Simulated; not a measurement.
YCo₃B₂:
```
YCo3B2
1.0
    5.01344     0.00000     0.00000
   -2.50672     4.34177     0.00000
    0.00000     0.00000     3.00016
Y Co B
1 3 2
Direct
  0.00000   0.00000   0.00000
  0.50000   0.00000   0.50000
  0.50000   0.50000   0.50000
  0.00000   0.50000   0.50000
  0.33333   0.66667   0.00000
  0.66667   0.33333   0.00000
```

Relaxed with PBE. Special points in fractions of this cell's reciprocal vectors: Γ (0.000, 0.000, 0.000); M (0.500, 0.000, 0.000); K (0.333, 0.333, 0.000); A (0.000, 0.000, 0.500); L (0.500, 0.000, 0.500); H (0.333, 0.333, 0.500).

List the band energies nearest the Fermi level at these points for DFT-PBE with PAW potentials.

In eV from the Fermi level; about four levels below and three above (degenerate sets whole), none deeper than 8.9 eV; points with the same levels are listed once.

```tsv
k	below	above
Γ	-0.60 -0.60 -0.53 -0.53 -0.34	0.53 1.33 1.46
M	-1.08 -1.08 -0.57 -0.45	0.81 1.31 1.57
K	-0.92 -0.84 -0.84 -0.41	0.83 1.44 1.44
A	-0.51 -0.51 -0.19 -0.19	0.55 4.07 5.75 5.75
L	-0.58 -0.53 -0.26 -0.17	0.04 1.42 2.64
H	-0.88 -0.88 -0.88 -0.44 -0.44 -0.33	0.17 1.61 3.32 3.32
```

Space group P6/mmm. The first step of the workflow began from a Materials Project structure, measured or hypothetical; the Crystallography Open Database files this formula in space group No. 191, but the cells were not matched. Whether it is the stable phase at ambient conditions was not checked. The PBE relaxation kept the symmetry of its start; of distortions, only those at the zone centre were tested. The workflow began spin-polarised and lost its moments. Scalar-relativistic: spin–orbit coupling is off unless named, which matters more the heavier the elements.

Potentials: the later of the program's two PAW sets.
